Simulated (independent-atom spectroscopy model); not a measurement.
## Electron backscattering and penetration of Bi₃Se₄Br

Material: Bi₃Se₄Br, density 6.983 g/cm³ (from a DFT-relaxed cell). Monte Carlo simulation with 6000 electron tracks, free-atom Dirac elastic cross sections and the Joy-Luo stopping power; no straggling, secondaries or channelling.

Input settings:

```yaml
task: "sem"
elements: ["Bi", "Se", "Br"]
counts: [3, 4, 1]
density: 6.983   # g/cm^3
beam_energy: [2, 15, 50]   # keV
tilt: 0   # deg
```

Beam tilt 0° from the normal.

```
beam (keV)  backscatter coefficient  mean exit energy / beam energy  depth holding 99 % of tracks (nm)  median deposition depth (nm)  radius holding 90 % of exits (nm)
         2                     0.41                            0.72                                 53                            15                                 22
        15                     0.42                            0.75                                910                           260                                470
        50                     0.45                            0.76                               6100                          1800                               3300
```

Run: 1.9 s of CPU time on 1 thread of Intel(R) Xeon(R) Processor @ 2.60GHz (shared host), peak memory 0.87 GiB.
